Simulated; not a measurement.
**Question.** TiCu in space group P4/nmm (No. 129; Ti on 2c, Cu on 2c) is relaxed with DFT-PBE with PAW potentials. What lattice parameters of the conventional cell result?

**Answer.** a = 3.125 Å, c = 5.918 Å.

**Question.** Give the free coordinates with the occupied sites.

**Answer.** In one choice of origin and axes:

```json
[
 {"atom": "Ti", "site": "2c", "symmetry": "4mm", "x": "0.0000", "y": "0.5000", "z": "0.3556"},
 {"atom": "Cu", "site": "2c", "symmetry": "4mm", "x": "0.5000", "y": "0.0000", "z": "0.1108"}
]
```

The first step of the workflow began from a Materials Project structure, measured or hypothetical; the Crystallography Open Database files this formula in space group No. 129, but the cells were not matched. Its standing as an ambient phase is unchecked. Symmetry was held in the PBE relaxation; its stability against distortions is not shown here. No spin polarisation was allowed. Axis ratios of metals converge slowly with the k-mesh, so a and c are less sure than the volume.

Potentials: the later of the program's two PAW sets.
